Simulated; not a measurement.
Given:

TiN:
```xyz
2
Lattice="0.0000 2.1232 2.1232 2.1232 0.0000 2.1232 2.1232 2.1232 0.0000" Properties=species:S:1:pos:R:3 pbc="T T T"
Ti     0.0000     0.0000     0.0000
N      2.1232     2.1232     2.1232
```

This is the PBE-relaxed structure.

Question: All from PBE (plane waves, PAW), unless another level is named. Give the electronic character.

Answer: metallic (no gap).

Question: And the density of states at the Fermi level?

Answer: 0.42 states/eV per atom (mean over ±0.08 eV).

Question: What about the formation energy from the elements (no fitted shifts)?

Answer: -1702 meV/atom.

Space group Fm-3m (rock salt). Symmetry was held in the PBE relaxation. No spin polarisation was allowed. With an odd number of electrons in the cell and no spin polarisation, the count alone makes it a metal. The references are the lowest solids computed at this level, not always the standard phases (solids in place of the gases).

Potentials: the earlier of the program's two PAW sets.
